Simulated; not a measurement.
Values for one crystal, relaxed and computed with PBEsol in a plane-wave PAW code; other levels are named.

```yaml
volume_per_atom: 11.22 Å³
band_gap: 3.86 eV (indirect)
conduction_band_minimum: off the standard path, at k = (0.255, 0.417, 0.375) in fractions of the reciprocal vectors
Formation energy from the elements (no fitted shifts): -3.46 eV/atom
electron_effective_mass: 1.2, 2.1, 3.3 mₑ (principal values)
hole_effective_mass: 1.0 along x, 1.9 along z (mₑ)
smallest_direct_gap_on_the_standard_path: 3.98 eV
```

**Question.** Which of these materials gives this?
A) TeO2, P2_12_12_1 (Te on 4a, O on 4a, O on 4a)
B) ZrO2, Pca2_1 (Zr on 4a, O on 4a, O on 4a)
C) LiNbO3, R-3c (Li on 6a, Nb on 6b, O on 18e)
D) CaTiO3, Pnma (Ca on 4c, Ti on 4b, O on 4c, O on 8d)

**Answer.** B, ZrO2, Pca2_1 (Zr on 4a, O on 4a, O on 4a)

The PBEsol relaxation kept the symmetry of its start. The run is not spin-polarised. The references are the lowest solids computed at this level, not always the standard phases (solids in place of the gases). Scalar-relativistic: spin–orbit coupling is off unless named, which matters more the heavier the elements.

Potentials: the earlier of the program's two PAW sets. The files were generated under PBE; for other functionals the program regenerates the frozen cores, and for LDA and PBEsol the local potential too.
